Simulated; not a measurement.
# 5 guesses for Sc₂NO₂ and where they end

The calculation used DFT PBE, scalar-relativistic, plane waves, PAW. Settings: cutoff 420 eV, Γ-centred meshes spaced at most about 0.3 Å⁻¹, and about 0.25 Å⁻¹ or finer for metals (2π included), Gaussian smearing. Collinear spin in cells that started with moments and kept them past the coarse steps, no spin elsewhere.

Each guess was relaxed in cell and atoms at zero pressure, within the symmetry of its start. Temperature and zero-point effects are left out. Coordination counts N or O atoms around Sc (for each partner element, those within 1.25 times its shortest distance or 1.15 times the sum of covalent radii, where it is the nearest in units of that sum or under 1.3; a plus sign parts groups by distance over the sum of covalent radii).

| guess | made from | start group | V start (Å³/atom) | end group | V end (Å³/atom) | coordination at the end | gap on mesh (eV) | largest moment (μB) | E over the lowest end (meV/atom) |
| --- | --- | --- | --- | --- | --- | --- | --- | --- | --- |
| 1 | Sc2NCl2 type | P-3m1 | 11.1 | P-3m1 | 11.5 | Sc 7 | 0 | 0.6 | 0 |
| 2 | CeSi2Ni2 type | I4/mmm | 12.5 | I4/mmm | 12.8 | Sc 4+4 | 0 | 0.9 | 458 |
| 3 | Tm2InAu2 type | P4/mbm | 12.9 | ? | ? | ? | ? | ? | ? |
| 4 | ErFe2Si2 type | I4/mmm | 12.3 | I4/mmm | 11.9 | Sc 4+4 | 0 | 0.5 | 561 |
| 5 | La2Ni2I type | P-6m2 | 13.4 | P-6m2 | 11.0 | Sc 9 | 0 | - | 1000 |

Guess 3 as it starts:

Space group P4/mbm (No. 127). a = 6.486 Å, b = 6.486 Å, c = 3.067 Å, α = 90.00°, β = 90.00°, γ = 90.00°
```csv
atom,site,symmetry,x,y,z
Sc,4g,m.2m,0.3312,0.1688,0.0000
N,2b,4/m..,0.0000,0.0000,0.5000
O,4h,m.2m,0.1296,0.3704,0.5000
```

Question: Predict the end of this guess and its energy over the lowest end.

Answer: It ends in space group P4/mbm (No. 127), with a = 6.165 Å, c = 2.743 Å, 10.4 Å³/atom and no gap, without spin. It lies 0.76 eV/atom over the lowest end, above guess 4 and below guess 5. Counting N or O atoms around Sc, this end has Sc 10 and the lowest (guess 1) has Sc 7.

Space group P4/mbm (No. 127). a = 6.165 Å, b = 6.165 Å, c = 2.743 Å, α = 90.00°, β = 90.00°, γ = 90.00°
| atom | site | symmetry | x | y | z |
| --- | --- | --- | --- | --- | --- |
| Sc | 4g | m.2m | 0.3207 | 0.1793 | 0.0000 |
| N | 2b | 4/m.. | 0.0000 | 0.0000 | 0.5000 |
| O | 4h | m.2m | 0.1300 | 0.3700 | 0.5000 |

Formation energies are uncorrected and refer to the elements' standard structures at the same level (N₂, O₂ as molecules).

Question: Is the lowest end bound against the elements?

Answer: Yes: its formation energy is −2.39 eV/atom. It lies below the elements, which doesn't yet make it stable against other compounds or structures.

In P-6m2 an odd number of electrons in the primitive cell allows no gap without spin; a larger cell or a magnetic state could open one. A magnetic state wasn't ruled out in cells without spin, among them P4/mbm, P-6m2. The magnetic state reached may not be the lowest. Cells relaxed within their symmetry can be saddle points. A lower structure may well exist outside this small set. Some candidate types were left out of the draw beforehand, so a known form may be missing.

Cost: 5 of the runs behind this (PBE cell relaxation; inputs of 5 to 10 atoms) took 21 s to 3 min of wall time each (median 49 s), on one thread of AMD EPYC 9R45 (Zen 5). Launch command: `dft run input.yaml --threads 1 --pin off --max-ram 2560MiB --backend cpu --events-out ev --progress --plain --runs-dir out`. The hosts were shared, so the times are rough. The program was a development build.
